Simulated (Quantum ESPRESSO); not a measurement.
PSiF3O3, finding a planted mistake in a log

Computed values, not a measurement. The program is pw.x of Quantum ESPRESSO 7.5 (plane-wave density functional theory). The cell is made up: 8 atoms on a quartz lattice with one site empty, with randomly drawn elements, strain and displacements, not relaxed. PseudoDojo standard norm-conserving files (v0.5 for PBE, v0.4.1 for LDA and PBEsol) set the functional; there is no spin polarisation, spin-orbit coupling or dispersion term, and the masses in the input are unused placeholders.

Intended input:

```
&control calculation='scf', pseudo_dir='./dojo.nc.sr.pbe.v0_5.standard.upf', outdir='./o', disk_io='medium', tprnfor=.true., tstress=.true. /
&system ibrav=0, nat=8, ntyp=4, nbnd=30, ecutwfc=84.00895049, nosym=.true., tot_charge=0,
 occupations='smearing', smearing='fd', degauss=0.0018374661
/
&electrons conv_thr=7.350e-09, electron_maxstep=60, /
ATOMIC_SPECIES
F 1.0 F.upf
O 1.0 O.upf
P 1.0 P.upf
Si 1.0 Si.upf
CELL_PARAMETERS angstrom
5.0093 -0.0451 -0.0643
-2.5437 4.3331 0.0456
-0.0709 0.0171 5.6745
ATOMIC_POSITIONS angstrom
P 2.4067 0.0043 3.6628
Si -1.2155 1.9904 1.899
F 1.2924 1.2891 4.4731
O 3.2388 0.6247 2.5656
F 2.8325 2.4702 0.6252
F 0.2391 1.8105 1.1826
O -1.0998 3.1451 3.0929
O 0.6981 3.6682 4.975
K_POINTS automatic
5 5 4 1 1 1
```

The log is shortened where brackets say so; the opening notice, blank lines, dates and the lines on written files are dropped, and the path of the files is cut. It prints rydbergs, bohrs and kilobars, and counts compression as positive stress. Where no state is partly filled, the Fermi energy that it prints is only some level between the filled and the empty states on the mesh, and need not lie in the true gap.

Log of the intended run:

```
     Program PWSCF v.7.5
     Parallel version (MPI & OpenMP), running on       1 processor cores
     Number of MPI processes:                 1
     Threads/MPI process:                     1
     [start-up lines left out]
     bravais-lattice index     =            0
     lattice parameter (alat)  =       9.4674  a.u.
     unit-cell volume          =     826.6565 (a.u.)^3
     number of atoms/cell      =            8
     number of atomic types    =            4
     number of electrons       =        48.00
     number of Kohn-Sham states=           30
     kinetic-energy cutoff     =      84.0090  Ry
     charge density cutoff     =     336.0358  Ry
     scf convergence threshold =      7.3E-09
     mixing beta               =       0.7000
     number of iterations used =            8  plain     mixing
     Exchange-correlation= PBE
                           (   1   4   3   4   0   0   0)
     [axes and pseudopotential details left out]
   Cartesian axes
     site n.     atom                  positions (alat units)
         1        P      tau(   1) = (   0.4803873   0.0008583   0.7311101  )
         2        Si     tau(   2) = (  -0.2426189   0.3972921   0.3790483  )
         3        F      tau(   3) = (   0.2579684   0.2573097   0.8928494  )
         4        O      tau(   4) = (   0.6464779   0.1246927   0.5121044  )
         5        F      tau(   5) = (   0.5653788   0.4930622   0.1247925  )
         6        F      tau(   6) = (   0.0477254   0.3613833   0.2360519  )
         7        O      tau(   7) = (  -0.2195247   0.6277750   0.6173557  )
         8        O      tau(   8) = (   0.1393437   0.7321880   0.9930307  )
     number of k points=    50  Fermi-Dirac smearing, width (Ry)=  0.0018
                       cart. coord. in units 2pi/alat
        k(    1) = (   0.1030135   0.1749233   0.1111203), wk =   0.0400000
        k(    2) = (   0.1058412   0.1742601   0.3318782), wk =   0.0400000
     [further k points left out]
     Dense  grid:    86037 G-vectors     FFT dimensions: (  60,  60,  64)
     Estimated max dynamical RAM per process >     108.88 MB
     Initial potential from superposition of free atoms
     starting charge      47.9992, renormalised to      48.0000
     Starting wfcs are   32 randomized atomic wfcs
     total cpu time spent up to now is       10.4 secs
     per-process dynamical memory:    85.5 Mb
     Self-consistent Calculation
     iteration #  1     ecut=    84.01 Ry     beta= 0.70
     Davidson diagonalization with overlap
     ethr =  1.00E-02,  avg # of iterations =  3.0
     total cpu time spent up to now is       43.1 secs
     total energy              =    -268.98051444 Ry
     estimated scf accuracy    <       1.73814535 Ry
     iteration #  2     ecut=    84.01 Ry     beta= 0.70
     Davidson diagonalization with overlap
     ethr =  3.62E-03,  avg # of iterations =  3.0
     total cpu time spent up to now is       81.6 secs
     total energy              =    -268.88479359 Ry
     estimated scf accuracy    <       4.00133001 Ry
     [iterations 3 to 10 left out]
     iteration # 11     ecut=    84.01 Ry     beta= 0.70
     Davidson diagonalization with overlap
     ethr =  7.51E-10,  avg # of iterations =  2.6
     total cpu time spent up to now is      359.4 secs
     total energy              =    -269.78563534 Ry
     estimated scf accuracy    <       0.00000015 Ry
     iteration # 12     ecut=    84.01 Ry     beta= 0.70
     Davidson diagonalization with overlap
     ethr =  3.13E-10,  avg # of iterations =  2.0
     total cpu time spent up to now is      378.0 secs
     End of self-consistent calculation
     [lines on levels left out]
     the Fermi energy is     2.8003 ev
!    total energy              =    -269.78563535 Ry
     estimated scf accuracy    <          5.3E-09 Ry
     smearing contrib. (-TS)   =       0.00000000 Ry
     internal energy E=F+TS    =    -269.78563535 Ry
     The total energy is F=E-TS. E is the sum of the following terms:
     one-electron contribution =    -153.05133053 Ry
     hartree contribution      =      99.60413506 Ry
     xc contribution           =     -65.44732239 Ry
     ewald contribution        =    -150.89111748 Ry
     convergence has been achieved in  12 iterations
     Forces acting on atoms (cartesian axes, Ry/au):
     atom    1 type  3   force =    -0.01943102   -0.14939282    0.36376758
     atom    2 type  4   force =     0.04905703    0.10970928   -0.11178740
     atom    3 type  1   force =     0.08716569   -0.12193993   -0.12083012
     atom    4 type  2   force =     0.00744696    0.01078122   -0.05729867
     atom    5 type  1   force =     0.04479578   -0.02948799    0.07775734
     atom    6 type  1   force =    -0.06808154   -0.01715458    0.06072563
     atom    7 type  2   force =     0.02462881    0.06254522   -0.01041963
     atom    8 type  2   force =    -0.12558171    0.13493961   -0.20191474
     Total force =     0.565154     Total SCF correction =     0.000195
     Computing stress (Cartesian axis) and pressure
          total   stress  (Ry/bohr**3)                   (kbar)     P=     -100.89
  -0.00064529   0.00042673  -0.00030246          -94.92       62.77      -44.49
   0.00042673  -0.00051397  -0.00017963           62.77      -75.61      -26.42
  -0.00030246  -0.00017963  -0.00089828          -44.49      -26.42     -132.14
     init_run     :     10.09s CPU     10.28s WALL (       1 calls)
     electrons    :    364.18s CPU    367.66s WALL (       1 calls)
     forces       :      3.86s CPU      3.92s WALL (       1 calls)
     stress       :     15.07s CPU     15.16s WALL (       1 calls)
     [timing details left out]
     PWSCF        :   6m33.38s CPU   6m37.37s WALL
     JOB DONE.
```

A second run was made from an input with one planted mistake. Its log:

```
     Program PWSCF v.7.5
     Parallel version (MPI & OpenMP), running on       1 processor cores
     Number of MPI processes:                 1
     Threads/MPI process:                     1
     [start-up lines left out]
     bravais-lattice index     =            0
     lattice parameter (alat)  =       9.4674  a.u.
     unit-cell volume          =     826.6565 (a.u.)^3
     number of atoms/cell      =            8
     number of atomic types    =            4
     number of electrons       =        48.00
     number of Kohn-Sham states=           30
     kinetic-energy cutoff     =      84.0090  Ry
     charge density cutoff     =     336.0358  Ry
     scf convergence threshold =      7.3E-09
     mixing beta               =       0.7000
     number of iterations used =            8  plain     mixing
     Exchange-correlation= PBESOL
                           (   1   4  10   8   0   0   0)
     [axes and pseudopotential details left out]
   Cartesian axes
     site n.     atom                  positions (alat units)
         1        P      tau(   1) = (   0.4803873   0.0008583   0.7311101  )
         2        Si     tau(   2) = (  -0.2426189   0.3972921   0.3790483  )
         3        F      tau(   3) = (   0.2579684   0.2573097   0.8928494  )
         4        O      tau(   4) = (   0.6464779   0.1246927   0.5121044  )
         5        F      tau(   5) = (   0.5653788   0.4930622   0.1247925  )
         6        F      tau(   6) = (   0.0477254   0.3613833   0.2360519  )
         7        O      tau(   7) = (  -0.2195247   0.6277750   0.6173557  )
         8        O      tau(   8) = (   0.1393437   0.7321880   0.9930307  )
     number of k points=    50  Fermi-Dirac smearing, width (Ry)=  0.0018
                       cart. coord. in units 2pi/alat
        k(    1) = (   0.1030135   0.1749233   0.1111203), wk =   0.0400000
        k(    2) = (   0.1058412   0.1742601   0.3318782), wk =   0.0400000
     [further k points left out]
     Dense  grid:    86037 G-vectors     FFT dimensions: (  60,  60,  64)
     Estimated max dynamical RAM per process >     108.88 MB
     Initial potential from superposition of free atoms
     starting charge      47.9992, renormalised to      48.0000
     Starting wfcs are   32 randomized atomic wfcs
     total cpu time spent up to now is       10.7 secs
     per-process dynamical memory:    85.5 Mb
     Self-consistent Calculation
     iteration #  1     ecut=    84.01 Ry     beta= 0.70
     Davidson diagonalization with overlap
     ethr =  1.00E-02,  avg # of iterations =  3.0
     total cpu time spent up to now is       33.7 secs
     total energy              =    -268.12586031 Ry
     estimated scf accuracy    <       1.64320026 Ry
     iteration #  2     ecut=    84.01 Ry     beta= 0.70
     Davidson diagonalization with overlap
     ethr =  3.42E-03,  avg # of iterations =  3.0
     total cpu time spent up to now is       57.1 secs
     total energy              =    -268.01974919 Ry
     estimated scf accuracy    <       3.90074783 Ry
     [iterations 3 to 10 left out]
     iteration # 11     ecut=    84.01 Ry     beta= 0.70
     Davidson diagonalization with overlap
     ethr =  6.30E-10,  avg # of iterations =  3.2
     total cpu time spent up to now is      257.9 secs
     total energy              =    -268.89314918 Ry
     estimated scf accuracy    <       0.00000015 Ry
     iteration # 12     ecut=    84.01 Ry     beta= 0.70
     Davidson diagonalization with overlap
     ethr =  3.13E-10,  avg # of iterations =  2.0
     total cpu time spent up to now is      275.4 secs
     End of self-consistent calculation
     [lines on levels left out]
     the Fermi energy is     2.6880 ev
!    total energy              =    -268.89314920 Ry
     estimated scf accuracy    <          4.6E-09 Ry
     smearing contrib. (-TS)   =       0.00000000 Ry
     internal energy E=F+TS    =    -268.89314920 Ry
     The total energy is F=E-TS. E is the sum of the following terms:
     one-electron contribution =    -152.79011632 Ry
     hartree contribution      =      99.07882670 Ry
     xc contribution           =     -64.29074210 Ry
     ewald contribution        =    -150.89111748 Ry
     convergence has been achieved in  12 iterations
     Forces acting on atoms (cartesian axes, Ry/au):
     atom    1 type  3   force =    -0.01835509   -0.14928669    0.36197965
     atom    2 type  4   force =     0.04973715    0.11031662   -0.11368998
     atom    3 type  1   force =     0.09247936   -0.12527213   -0.12299490
     atom    4 type  2   force =     0.00370425    0.01264506   -0.05190688
     atom    5 type  1   force =     0.04960033   -0.03344248    0.08441698
     atom    6 type  1   force =    -0.07664254   -0.01462205    0.06373692
     atom    7 type  2   force =     0.03019390    0.06344430   -0.01199598
     atom    8 type  2   force =    -0.13071736    0.13621738   -0.20954581
     Total force =     0.573542     Total SCF correction =     0.000188
     Computing stress (Cartesian axis) and pressure
          total   stress  (Ry/bohr**3)                   (kbar)     P=     -123.91
  -0.00079581   0.00042439  -0.00030114         -117.07       62.43      -44.30
   0.00042439  -0.00067080  -0.00017194           62.43      -98.68      -25.29
  -0.00030114  -0.00017194  -0.00106043          -44.30      -25.29     -156.00
     init_run     :     10.38s CPU     10.55s WALL (       1 calls)
     electrons    :    262.32s CPU    264.67s WALL (       1 calls)
     forces       :      3.44s CPU      3.70s WALL (       1 calls)
     stress       :     12.85s CPU     13.14s WALL (       1 calls)
     [timing details left out]
     PWSCF        :   4m49.19s CPU   4m52.38s WALL
     JOB DONE.
```

Question: what was wrong in the second input?

Answer: the files are those of another functional. The input lines that differ, file-writing options aside:

```
- &control calculation='scf', pseudo_dir='./dojo.nc.sr.pbe.v0_5.standard.upf', outdir='./o', disk_io='medium', tprnfor=.true., tstress=.true. /
+ &control calculation='scf', pseudo_dir='./dojo.nc.sr.pbesol.v0_4_1.standard.upf', outdir='./o', disk_io='medium', tprnfor=.true., tstress=.true. /
```

|  | intended run | run with the mistake |
| --- | --- | --- |
| free energy (eV) | -3670.621 | -3658.478 |
| smearing term -TS (eV) | 0.0000 | 0.0000 |
| pressure (GPa) | -10.09 | -12.39 |
| largest force component (eV/Å) | 9.353 | 9.307 |
| largest change of a force component (eV/Å) |  | 0.220 |
| iterations | 12 | 12 |

For scale, a rerun of the intended cell at a cutoff of 1437 eV and k mesh 7 x 7 x 6 moved values by no more than 0.003 eV in energy, 0.02 GPa in stress and 0.002 eV/Å in force. Files of another functional have another zero of energy, so the energy change says nothing on stability.